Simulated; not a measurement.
NiGe:
```cif
data_Ge4Ni4
_chemical_formula_sum 'Ni4 Ge4'
_space_group_name_H-M_alt 'Pnma'
_space_group_IT_number 62
_space_group_name_Hall '-P 2ac 2n'
_cell_length_a 5.23027
_cell_length_b 3.43245
_cell_length_c 5.67516
_cell_angle_alpha 90.000
_cell_angle_beta 90.000
_cell_angle_gamma 90.000
loop_
_atom_site_label
_atom_site_type_symbol
_atom_site_symmetry_multiplicity
_atom_site_Wyckoff_symbol
_atom_site_fract_x
_atom_site_fract_y
_atom_site_fract_z
_atom_site_occupancy
Ni1 Ni 4 c 0.00716 0.25000 0.80971 1
Ge1 Ge 4 c 0.18993 0.25000 0.41014 1
```

Relaxed with LDA.

Question: Decompose the optical modes at the zone centre into irreducible representations, and say which are infrared and Raman allowed.

Answer: Point group mmm: Γ_opt = 4Ag + 2Au + 2B1g + 3B1u + 4B2g + B2u + 2B3g + 3B3u. Infrared: B1u, B2u, B3u. Raman: Ag, B1g, B2g, B3g.

Question: Assign frequencies (DFPT, LDA in a plane-wave PAW code).

Answer: B1g 106, Ag 146, B1u 147, B2g 161, Ag 164, Au 166, B3u 173, B3g 175, Au 191, B3u 208, Ag 208, B3g 209, B2g 229, B1u 232, B2g 234, B2u 250, B1g 260, B3u 272, Ag 272, B1u 288, B2g 288 cm⁻¹.

Subscripts of B labels follow the axes of the standard setting.

The LDA relaxation kept the symmetry of its start. No spin polarisation was allowed. As this level gives no gap, phonon frequencies hold no LO–TO term and depend on the k-mesh and smearing (Fermi–Dirac, 0.1 eV here).

Potentials: the later of the program's two PAW sets.
